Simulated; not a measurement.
A starting guess for PtS:

```
CELL_PARAMETERS angstrom
      3.47000     0.00000     0.00000
      0.00000     3.47000     0.00000
      0.00000     0.00000     6.11000
ATOMIC_POSITIONS crystal
  Pt 0.00000 0.50000 0.00000
  Pt 0.50000 0.00000 0.50000
  S  0.00000 0.00000 0.25000
  S  0.00000 0.00000 0.75000
```

Problem. What pressure does DFT-PBEsol with PAW potentials find here?

Solution. -1.0 GPa.

Problem. Cell and atoms are relaxed under the start's symmetry. What changes?

Solution. The volume shrinks by 0.5 % and the energy changes by -1 meV/atom; space group P4_2/mmc. Structure at the end of this first relaxation, on a coarse k-mesh:
```
CELL_PARAMETERS angstrom
      3.47381     0.00000     0.00000
      0.00000     3.47381     0.00000
      0.00000     0.00000     6.06908
ATOMIC_POSITIONS crystal
  Pt 0.00000 0.50000 0.00000
  Pt 0.50000 0.00000 0.50000
  S  0.00000 0.00000 0.25000
  S  0.00000 0.00000 0.75000
```

This is the cooperite structure of PtS, the prototype of its structure type. The cell was relaxed with PBEsol under the symmetry of its start; its stability against distortions is not shown here. No spin polarisation was allowed. Spin–orbit coupling is left out wherever it is not named.

Potentials: the later of the program's two PAW sets.
